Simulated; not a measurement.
Monolayer Cr2CF2 (M2XT2 MXene (fcc sites)-type, P-3m1 in the vacuum cell, 5 atoms) under equal strain ε along x and y, atoms relaxed, PBE in a plane-wave PAW code. Strained cells keep size and symmetry, so buckling is not allowed; words on stability below refer to the unstrained layer.

```tsv
ε (%)	tension xx (N/m)	gap on the k-mesh (eV)
-4	-11.20	0.79
-2	-5.23	0.98
0	0.00	1.17
2	?	?
4	8.28	1.19
```

**Question.** Fit the shown tensions and predict the withheld one.

**Answer.** A parabola gives σ = 0.00 + 243.5ε + (-914)ε² N/m, whose slope estimates C11 + C12. At ε = 0.02 that is 4.50 N/m. The run itself gave 4.49 N/m.

**Question.** Do the same for the gap, with a straight line.

**Answer.** E_g = 1.06 + (4.87)ε eV gives 1.16 eV. The run gave 1.24 eV, so a line does not hold over the range.

The layer was typed in or built on a layer type; whether it exists free-standing was not checked. Symmetry was held in the PBE relaxation, as lowered by the spin order; its stability against distortions is not shown here. Magnetic state: antiferromagnetic, chosen from 4 collinear starts compared on coarse meshes (ties went to the first, and starts can fall back to one state), not a proven ground state. No Hubbard U is applied.

Potentials: the later of the program's two PAW sets.
